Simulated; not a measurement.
Si6BAs in space group I-42m (No. 121; B on 2a, Si on 8i, Si on 4d, As on 2b) under volume change, r²SCAN (plane waves, PAW), shape and atoms relaxed at each volume.

```
V (Å³/atom)  E − E(relaxed) (meV/atom)  P (GPa)  gap on the k-mesh (eV)
-----------  -------------------------  -------  ----------------------
16.556                            55.8    11.82                    0.00
17.102                             ___      ___                     ___
17.648                             5.6     3.35                    0.04
18.194                             0.0     0.00                    0.09
18.740                             5.0    -2.87                    0.13
19.286                             ___      ___                     ___
19.831                            41.0    -7.44                    0.21
```

Task: Complete the blanks.

Result: 
- 19.286, E − E(relaxed) (meV/atom): 19.1
- 19.286, P (GPa): -5.34
- 19.286, gap on the k-mesh (eV): 0.18
- 17.102, E − E(relaxed) (meV/atom): 23.5
- 17.102, P (GPa): 7.26
- 17.102, gap on the k-mesh (eV): 0.00

Task: What does a third-order Birch–Murnaghan fit give for V₀, B₀ and B′?

Result: V₀ = 18.19 Å³/atom, B₀ = 103 GPa, B′ = 4.1.

The start of the workflow was typed in or built on a structure type; neither database checked (COD, Materials Project) lists it. Its standing as an ambient phase is unchecked. Symmetry was held in the r²SCAN relaxation; whether a distortion lowers the energy is not shown. Scalar-relativistic: spin–orbit coupling is off unless named, which matters more the heavier the elements.

Potentials: the earlier of the program's two PAW sets. The files were generated under PBE; for other functionals the program regenerates the frozen cores, and for LDA and PBEsol the local potential too.
